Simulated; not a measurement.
Input file for the program:

Input:
```yaml
crystal:
  lattice:
    - [3.4698640473, 0.0, 0.0]
    - [0.0, 4.1065834147, 0.0]
    - [0.0, 0.0, 5.8762071332]
  atoms:
    - { symbol: Ca, position: [0.0, 0.144261974, 0.7021364772] }
    - { symbol: Ca, position: [0.0, 0.855738026, 0.2021364772] }
    - { symbol: F, position: [0.5, 0.0886277857, 0.9795756561] }
    - { symbol: F, position: [0.5, 0.9113722143, 0.4795756561] }
    - { symbol: F, position: [0.0, 0.6325474245, 0.8512878667] }
    - { symbol: F, position: [0.0, 0.3674525755, 0.3512878667] }
kpoints:
  mp_grid: { grid: [8, 7, 5] }
basis: { xc_grid: 2 }
hamiltonian:
  xc: pbesol
  pseudopotentials: { kind: paw }
scf:
  occupations: { method: gaussian, width: 0.01 }
relax:
  f_tol: 0.002
  max_steps: 60
  cell: { stress_tol: 0.015 }
output: { eigenvalues: true }
```

Output (shortened):

```
Pseudopotential: Ca, paw, valence charge 10
Pseudopotential: F, paw, valence charge 7
Functional definition: PBEsol
Crystal: 6 atoms, lattice volume = 83.732 Å³
Basis set: ecut = 420 eV, 1625 PW (Γ), exchange–correlation on 48×60×80 points (8 copies of the dense FFT grid, shifted against one another)
Bands: 30, of which v1, the nominal top of the filled ones, is band 24 counted from 1 (23 counted from 0)
Symmetry: 4 space group operations
Space group: Pmc21 (ITA 26), of the structure as read, at distance tolerance 4.4e-5 Å
k-points: 60 of 280 (time reversal used)
SCF iter   1: F=—  HF=-6800.666237 eV  |F-HF|=—  |Δ(HF+E_count)|=         —  Δρ=1.34e-2  dr2=9.37e-2  ethr=1.77e-3  ⟨swp⟩=8.7  Hψ=9604  notcnv=0  defer=1
preconditioner: auto → Resta (q_TF=auto, 2.487 Å⁻¹)
SCF iter   2: F=—  HF=-6800.638488 eV  |F-HF|=—  |Δ(HF+E_count)|=   2.77e-2  Δρ=2.43e-3  dr2=1.92e-3  ethr=1.95e-4  ⟨swp⟩=2.1  Hψ=3671  notcnv=0  defer=103
SCF iter   3: F=—  HF=-6800.638264 eV  |F-HF|=—  |Δ(HF+E_count)|=   2.25e-4  Δρ=9.31e-4  dr2=4.80e-4  ethr=4.00e-6  ⟨swp⟩=2.1  Hψ=2769  notcnv=0  defer=103
SCF iter   4: F=—  HF=-6800.638353 eV  |F-HF|=—  |Δ(HF+E_count)|=   8.92e-5  Δρ=2.16e-4  dr2=2.42e-5  ethr=9.99e-7  ⟨swp⟩=2.9  Hψ=3346  notcnv=0  defer=103
SCF iter   5: F=—  HF=-6800.638327 eV  |F-HF|=—  |Δ(HF+E_count)|=   2.57e-5  Δρ=4.63e-5  dr2=1.50e-6  ethr=5.05e-8  ⟨swp⟩=3.0  Hψ=3387  notcnv=0  defer=103
SCF iter   6: F=—  HF=-6800.638328 eV  |F-HF|=—  |Δ(HF+E_count)|=   4.70e-7  Δρ=2.95e-5  dr2=4.87e-7  ethr=2.08e-10  ⟨swp⟩=9.5  Hψ=9021  notcnv=0
SCF iter   7: F=-6800.638328 eV  HF=-6800.638328 eV  |F-HF|=1.16e-8  |Δ(HF+E_count)|=   5.06e-9  Δρ=4.05e-6  dr2=1.55e-8  ethr=2.08e-10  ⟨swp⟩=3.2  Hψ=7201  notcnv=0
SCF 1 converged in 7 iterations: F = -6800.638328 eV  dr2 = 1.55e-8
relax step   1: F+E_penalty+E_count = -6800.63832770 eV  Δ(F+E_penalty+E_count) = +0.000e0 eV  max|allowed force component| = 2.619e-3 eV/Å  Δτ_max = 0.0000 Å  P = -0.033 GPa  Ω = 83.732 Å³  (7 SCF iters, dr2 threshold 1.00e-7 eV, accepted)
Crystal: 6 atoms, lattice volume = 83.706 Å³
iter 1 solved again at ethr=7.65e-9 eV; its pass at ethr=3.10e-3 eV (dr2=3.67e-6 eV) is discarded
SCF iter   1: F=—  HF=-6800.638469 eV  |F-HF|=—  |Δ(HF+E_count)|=         —  Δρ=7.80e-5  dr2=3.99e-6  ethr=7.65e-9  ⟨swp⟩=3.0  Hψ=9841  notcnv=0
preconditioner: auto → Resta (q_TF=auto, 2.487 Å⁻¹)
SCF iter   2: F=—  HF=-6800.638428 eV  |F-HF|=—  |Δ(HF+E_count)|=   4.01e-5  Δρ=3.63e-5  dr2=8.49e-7  ethr=7.65e-9  ⟨swp⟩=2.5  Hψ=2841  notcnv=0
SCF iter   3: F=—  HF=-6800.638428 eV  |F-HF|=—  |Δ(HF+E_count)|=   2.46e-7  Δρ=1.08e-5  dr2=9.08e-8  ethr=1.77e-9  ⟨swp⟩=2.0  Hψ=2764  notcnv=0
SCF iter   4: F=—  HF=-6800.638428 eV  |F-HF|=—  |Δ(HF+E_count)|=   7.70e-9  Δρ=4.63e-6  dr2=1.89e-8  ethr=1.89e-10  ⟨swp⟩=2.0  Hψ=2519  notcnv=0
SCF iter   5: F=-6800.638428 eV  HF=-6800.638428 eV  |F-HF|=1.64e-9  |Δ(HF+E_count)|=   2.35e-9  Δρ=1.20e-6  dr2=1.53e-9  ethr=1.03e-11  ⟨swp⟩=4.0  Hψ=5946  notcnv=0
SCF 2 converged in 5 iterations: F = -6800.638428 eV  dr2 = 1.53e-9
relax step   2: F+E_penalty+E_count = -6800.63842822 eV  Δ(F+E_penalty+E_count) = -1.005e-4 eV  max|allowed force component| = 1.786e-3 eV/Å  Δτ_max = 0.0005 Å  P = -0.003 GPa  Ω = 83.706 Å³  energy of the carried Pulay correction = +9.506e-5 eV  (5 SCF …
Crystal: 6 atoms, lattice volume = 83.706 Å³
iter 1 solved again at ethr=6.19e-7 eV; its pass at ethr=3.10e-3 eV (dr2=2.97e-4 eV) is discarded
SCF iter   1: F=—  HF=-6800.638362 eV  |F-HF|=—  |Δ(HF+E_count)|=         —  Δρ=5.80e-6  dr2=5.98e-9  ethr=6.19e-7  ⟨swp⟩=3.1  Hψ=14249  notcnv=0
preconditioner: auto → Resta (q_TF=auto, 2.487 Å⁻¹)
SCF iter   2: F=—  HF=-6800.638324 eV  |F-HF|=—  |Δ(HF+E_count)|=   3.82e-5  Δρ=2.33e-6  dr2=1.84e-9  ethr=1.25e-11  ⟨swp⟩=3.2  Hψ=4551  notcnv=0
SCF iter   3: F=—  HF=-6800.638324 eV  |F-HF|=—  |Δ(HF+E_count)|=   1.40e-9  Δρ=1.15e-6  dr2=5.10e-10  ethr=3.82e-12  ⟨swp⟩=2.4  Hψ=2751  notcnv=0
SCF iter   4: F=—  HF=-6800.638324 eV  |F-HF|=—  |Δ(HF+E_count)|=  8.29e-10  Δρ=3.20e-7  dr2=7.31e-11  ethr=1.06e-12  ⟨swp⟩=2.2  Hψ=2758  notcnv=0
SCF iter   5: F=—  HF=-6800.638324 eV  |F-HF|=—  |Δ(HF+E_count)|=  4.00e-11  Δρ=1.60e-7  dr2=1.53e-11  ethr=1.00e-12  ⟨swp⟩=1.0  Hψ=1800  notcnv=0
SCF iter   6: F=—  HF=-6800.638324 eV  |F-HF|=—  |Δ(HF+E_count)|=  2.55e-11  Δρ=1.15e-7  dr2=6.39e-12  ethr=1.00e-12  ⟨swp⟩=5.0  Hψ=7490  notcnv=0
SCF iter   7: F=-6800.638324 eV  HF=-6800.638324 eV  |F-HF|=9.09e-13  |Δ(HF+E_count)|=  9.09e-13  Δρ=1.80e-8  dr2=1.26e-13  ethr=1.00e-12  ⟨swp⟩=5.0  Hψ=6957  notcnv=0
SCF 3 converged in 7 iterations: F = -6800.638324 eV  dr2 = 1.26e-13
relax step   3: F+E_penalty+E_count = -6800.63832388 eV  Δ(F+E_penalty+E_count) = +1.043e-4 eV  max|allowed force component| = 1.772e-3 eV/Å  Δτ_max = 0.0000 Å  P = -0.006 GPa  Ω = 83.706 Å³  stress off target by 1.40e-2 GPa  SCF on the basis re-selected at …
basis re-selected at this cell: Δ(F+E_penalty+E_count) = +1.043e-4 eV, ΔP = -0.003 GPa vs the last step
the relaxation is at rest under the 4 symmetry operations that the run kept from its start: a minimum is not shown …
SCF converged after 7 iterations
Stability not checked: this state was not tested for a lower state beside it, because too few of the mixer's solves of this state at the end of the SCF gave a …
Free energy (F): -6800.638324 eV
Harris-Foulkes:  -6800.638324 eV  (|F-HF|=9.09e-13)
Internal energy: -6800.638324 eV  (E = F + TS)
E sigma→0 (E₀):  -6800.638324 eV
Fermi energy:    6.296036 eV
--- Per-component energies (eV) ---
  E_band       = -395.108155
  E_kinetic    = 1384.675744
  E_local      = -3688.349686  (includes V_loc(G=0)·N_el)
  E_nonlocal   = 424.023508
  E_hartree    = 1313.943748
  E_xc         = -589.169852
  E_vxc        = -750.232237  (∫ρ·V_xc dr)
  E_paw        = -2448.399648  (= ΣΔE_a)
  E_vpaw       = -393.121128  (= ΣTr[D̂ρ^β])
  E_aug_tail   = 0.008145  (compensation charges beyond the density's cutoff)
  E_ewald      = -3197.777640
  E_core_change = 0.407359  (= ΣΔE_core)
  E_smearing   =  0.000000  (= −TS)
  E_closure    = 0.000000  (closes the sum)
  Σ components = -6800.638324   (vs F -6800.638324, Δ=0.00e0)
  [band-id]    e_kinetic+e_local+e_nonlocal+2·e_hartree+e_vxc+e_vpaw+e_augmentation_tail = -395.108159   (vs E_band -395.108155, Δ=-3.59e-6)
--- Forces (eV/Å), atoms counted from 1 ---
  atom   1  Ca     0.00000000    -0.00177218     0.00005999
  atom   2  Ca     0.00000000     0.00177218     0.00005999
  atom   3  F      0.00000000     0.00030826     0.00005221
  atom   4  F      0.00000000    -0.00030826     0.00005221
  atom   5  F      0.00000000     0.00029155    -0.00011216
  atom   6  F      0.00000000    -0.00029155    -0.00011216
  max |Σ_I F_I| component: 6.64e-8 eV/Å
--- Stress (GPa, compression-positive) ---
        0.000205       0.000000       0.000000
        0.000000      -0.004001       0.000000
        0.000000       0.000000      -0.013953
  P = ⅓ Tr σ = -0.0059 GPa (-0.059 kbar)
--- Band table (eV; the first three rows and the last of 60) ---
  k-point 0: bands = ["-33.2196", "-33.1313", "-17.4300", "-16.8944", "-16.4445", "-16.3789", "-14.2778", "-14.2465", "-14.1957", "-14.1699", "-14.0649", "-13.6260", "0.5571", "0.8535", "0.9305", "1.0254", "1.4432", "1.5858", "1.8513", "2.3492", "2.6837", …
  k-point 1: bands = ["-33.2113", "-33.1399", "-17.3837", "-16.9510", "-16.4396", "-16.3854", "-14.2676", "-14.2389", "-14.1907", "-14.1804", "-14.0264", "-13.6661", "0.6779", "0.9184", "0.9481", "1.0634", "1.4012", "1.5541", "1.7301", "2.1846", "2.6900", …
  k-point 2: bands = ["-33.1894", "-33.1621", "-17.2583", "-17.0934", "-16.4239", "-16.4026", "-14.2409", "-14.2195", "-14.2075", "-14.1985", "-13.9129", "-13.7739", "0.9454", "0.9902", "1.0876", "1.1645", "1.2935", "1.4327", "1.5616", "1.8166", "2.7051", …
  k-point 59: bands = ["-33.1503", "-33.1299", "-17.0644", "-17.0516", "-16.9713", "-16.8713", "-14.3781", "-14.2063", "-14.1959", "-13.9894", "-13.6561", "-13.5172", "0.4541", "0.7024", "0.7857", "0.9185", "1.4538", "1.6498", "1.7949", "1.9232", "2.1762", …
--- Relaxed structure (2 steps of the walk, 2 accepted, 1 SCFs on fresh bases) ---
  F+E_penalty+E_count = -6800.63832388 eV   max|allowed force component| = 1.772e-3 eV/Å   (the final SCF, on the basis selected at the relaxed cell)
  cell:  # Å, volume = 83.7065 Å³
    - [3.469509879747606, 0.0, 0.0]
    - [0.0, 4.105727297078572, 0.0]
    - [0.0, 0.0, 5.87625730254273]
  atoms:
    - { symbol: Ca, position: [0.0, 0.1441859890822295, 0.7021348034466103] }
    - { symbol: Ca, position: [0.0, 0.8558140109177703, 0.20213480344661042] }
    - { symbol: F, position: [0.49999999999999994, 0.08855803804555797, 0.9795163972650079] }
    - { symbol: F, position: [0.49999999999999994, 0.9114419619544418, 0.47951639726500805] }
    - { symbol: F, position: [0.0, 0.6325026625808479, 0.8513487992883815] }
    - { symbol: F, position: [0.0, 0.36749733741915186, 0.3513487992883814] }
```

Cost: around 40 core-seconds (rough) on shared cores.

Space group Pmc2_1. The first step of the workflow began from a Materials Project structure, measured or hypothetical; the Crystallography Open Database copy checked does not list it. It is not the phase usual at ambient conditions (space group No. 225). The PBEsol relaxation kept the symmetry of its start; whether a distortion lowers the energy is not shown.

Potentials: the later of the program's two PAW sets.

The program is a plane-wave DFT code.
